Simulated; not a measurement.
AlN in space group P4/mmm (No. 123; Al on 1c, N on 1a) at seven volumes, PBE+D3(BJ) in a plane-wave PAW code, shape and atoms relaxed at each. One row is withheld.

| V (Å³/atom) | P (GPa) | gap on the k-mesh (eV) |
|---|---|---|
| 12.568 | 3.61 | 0.17 |
| 12.983 | 2.04 | 0.24 |
| 13.397 | 0.87 | 0.31 |
| 13.811 | 0.00 | 0.37 |
| 14.226 | ? | ? |
| 14.640 | -1.01 | 0.50 |
| 15.054 | -1.28 | 0.57 |

Question: Fit the shown pressures and predict the withheld one.

Answer: P = (3/2)B₀(x^(7/2) − x^(5/2))[1 + (3/4)(B′ − 4)(x − 1)] with x = (V₀/V)^(2/3). Least squares on the six rows gives V₀ = 13.816 Å³/atom, B₀ = 24.1 GPa, B′ = 10.38. At V = 14.226, x = 0.9807 and P = -0.60 GPa. The run itself gave -0.61 GPa.

Question: Do the same for the gap.

Answer: A parabola in y = ln(V/V₀) gives E_g = 0.37 + (2.2)y + (1)y² eV; at y = 0.0292 that is 0.44 eV. The run gave 0.44 eV.

The cell is a constructed one: a structure type filled with these elements; neither database checked (COD, Materials Project) lists it. It is not the phase usual at ambient conditions (wurtzite, space group No. 186). The cell was relaxed with PBE+D3(BJ) under the symmetry of its start. At this level the phase is dynamically unstable (imaginary phonons).

Potentials: the later of the program's two PAW sets.
